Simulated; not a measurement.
Si2N2O:
Space group Cmc2₁ (No. 36); a = 8.9214 Å, b = 5.5173 Å, c = 4.8651 Å, α = β = γ = 90.00°

| atom | site | symmetry | x | y | z |
|---|---|---|---|---|---|
| Si | 8b | 1 | 0.1766 | 0.1509 | 0.2289 |
| N | 8b | 1 | 0.2818 | 0.3760 | 0.3838 |
| O | 4a | m.. | 0.0000 | 0.2121 | 0.2818 |
(The calculation used a cell of 10 atoms; values per cell refer to that cell.)

Relaxed at zero pressure with the unnamed program at the PBEsol level (PAW).

Question: The volume is lowered by 6 % and shape and atoms relax at that volume. What pressure results, and how do the axes share the change?

Answer: 6.7 GPa; a -1.7 %, b -2.7 %, c -1.8 %; the energy rises by 15 meV/atom.

Question: The gap sampled on the k-mesh is 4.94 eV before. And after?

Answer: 5.36 eV.

Question: Give the new structure.

Answer: 
Space group Cmc2₁ (No. 36); a = 8.7704 Å, b = 5.3706 Å, c = 4.7790 Å, α = 90.00°, β = 90.00°, γ = 90.00°

```csv
atom,site,symmetry,x,y,z
Si,8b,1,0.1732,0.1577,0.2280
N,8b,1,0.2937,0.3716,0.3765
O,4a,m..,0.0000,0.2452,0.2983
```

The phase is kept; no other phase was compared at this pressure.

Space group Cmc2_1. The workflow started from a Materials Project entry (that database holds measured and hypothetical structures alike); the Crystallography Open Database files this formula in space group No. 36, but the cells were not matched. Its standing as an ambient phase is unchecked. Symmetry was held in the PBEsol relaxation; whether a distortion lowers the energy is not shown.

Potentials: the later of the program's two PAW sets.
